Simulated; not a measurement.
## Thermal properties of Y3Ga from its phonons

All numbers below come from DFT PBE, scalar-relativistic, plane waves, PAW. Plane waves to 420 eV; Γ-centred k mesh 10×10×4; Gaussian smearing of 0.10 eV. No spin polarisation. Phonons by linear response, acoustic sum rule imposed.

The cell, relaxed at this level:
```cif
data_structure
_symmetry_space_group_name_H-M 'P4/mmm'
_symmetry_Int_Tables_number 123
_cell_length_a 3.5444
_cell_length_b 3.5444
_cell_length_c 8.9459
_cell_angle_alpha 90.000
_cell_angle_beta 90.000
_cell_angle_gamma 90.000
_cell_volume 112.39
loop_
_atom_site_label
_atom_site_type_symbol
_atom_site_symmetry_multiplicity
_atom_site_Wyckoff_symbol
_atom_site_fract_x
_atom_site_fract_y
_atom_site_fract_z
_atom_site_occupancy
Y1 Y 2 h 0.50000 0.50000 0.79479 1
Y2 Y 1 b 0.00000 0.00000 0.50000 1
Ga1 Ga 1 a 0.00000 0.00000 0.00000 1
```

The structure comes from a generated guess, relaxed at this level; another structure or a mixture of phases may lie lower. In a metal, frequencies and elastic constants depend on the k mesh and the smearing, soft modes and shear constants most. The q mesh is coarse, so values between its points are rough.

Force constants from linear response on a 2×2×1 q mesh, interpolated to a fine mesh.

(1) How much zero-point energy does an atom carry?

(2) How large are the vibrational entropy and heat capacity at 300 K?

(3) Tabulate them against temperature.

## Answers

(1) 20.1 meV.

(2) S = 5.20 k_B and C_V = 2.93 k_B per atom, 98 % of the Dulong–Petit value.

(3)
```tsv
T (K)	F_vib (meV/atom)	S (k_B/atom)	C_V (k_B/atom)
100	12.6	2.17	2.44
200	-14.9	4.03	2.84
300	-54.9	5.20	2.93
400	-103.5	6.04	2.96
500	-158.6	6.71	2.97
600	-218.8	7.25	2.98
700	-283.3	7.71	2.99
800	-351.5	8.11	2.99
900	-422.9	8.46	2.99
1000	-497.2	8.78	2.99
```

Time and hardware: the PBE phonon run behind this took 3.5 min (wall time) on 3 threads of Intel Xeon at 2.7 GHz, with a peak memory of 1.2 GiB. Command: `dft run input.yaml --threads 3 --pin off --max-ram 7680MiB --backend cpu --events-out ev --progress --plain --runs-dir out`. The host was shared, so the time is rough. The program was a development build.
